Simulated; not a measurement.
BaLiF$_{3}$ (cubic perovskite, space group No. 221) under volume change, DFT-PBE with PAW potentials, scaled uniformly.

```
V (Å³/atom)  E − E(relaxed) (meV/atom)  P (GPa)  gap on the k-mesh (eV)
-----------  -------------------------  -------  ----------------------
11.961                            27.0     7.99                    6.82
12.355                             ___      ___                     ___
12.750                             ___      ___                     ___
13.144                             0.0     0.00                    6.67
13.538                             2.4    -1.88                    6.62
13.932                             9.0    -3.46                    6.56
14.327                            19.2    -4.80                    6.50
```

Task: Some entries are withheld; supply them.

Result: 
- 12.355, E − E(relaxed) (meV/atom): 11.3
- 12.355, P (GPa): 4.86
- 12.355, gap on the k-mesh (eV): 6.77
- 12.750, E − E(relaxed) (meV/atom): 2.7
- 12.750, P (GPa): 2.23
- 12.750, gap on the k-mesh (eV): 6.72

Task: What does a third-order Birch–Murnaghan fit give for V₀, B₀ and B′?

Result: V₀ = 13.14 Å³/atom, B₀ = 68.0 GPa, B′ = 4.6.

Task: How does the gap respond to pressure near equilibrium?

Result: dE_g/d ln V ≈ -1.7 eV, so dE_g/dP = −(dE_g/d ln V)/B₀ ≈ 26 meV/GPa (for the gap sampled on this mesh).

Space group Pm-3m (cubic perovskite). The first step of the workflow began from a Materials Project structure, measured or hypothetical; the Crystallography Open Database copy checked does not list it. Whether it is the stable phase at ambient conditions was not checked. The cell was relaxed with PBE under the symmetry of its start; whether a distortion lowers the energy is not shown. Scalar-relativistic: spin–orbit coupling is off unless named, which matters more the heavier the elements.

Potentials: the later of the program's two PAW sets.
